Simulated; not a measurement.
Polymorphs of MgO, each relaxed with DFT-r²SCAN with PAW potentials:

A: R-3m, a = b = 2.963 Å, c = 59.285 Å, α = β = 90.00°, γ = 120.00°

B: wurtzite (P6_3mc), a = 3.2903 Å, b = 3.2903 Å, c = 5.0378 Å, α = 90.00°, β = 90.00°, γ = 120.00°

C: CsCl type (Pm-3m), a = b = c = 2.6251 Å, α = β = γ = 90.00°

D: P4_2/mnm, a = b = 5.502 Å, c = 3.268 Å, α = β = γ = 90.00°

E: rock salt (Fm-3m), a = 4.2074 Å, b = 4.2074 Å, c = 4.2074 Å, α = 90.00°, β = 90.00°, γ = 90.00°

### Question
Rank these by energy per atom at 0 K (lowest first), as r²SCAN gives it.

### Answer
E (+0 meV/atom), A (+66 meV/atom), B (+113 meV/atom), D (+139 meV/atom), C (+809 meV/atom)

### Question
Give each one's gap.

### Answer
A 4.98 eV; B 4.22 eV; C 3.49 eV; D 4.15 eV; E 5.68 eV.

Typed or built starts, not in the databases checked: D. Not the usual ambient phase: A; B; C; D. Unstable at this level: C. All cells were relaxed under the symmetry of their starts (and spin orders); stability against distortions was not tested throughout.

Energies hold the estimated change up to a 700 eV cutoff; steps of a few meV lie near the error of the meshes.

Potentials: the earlier of the program's two PAW sets.
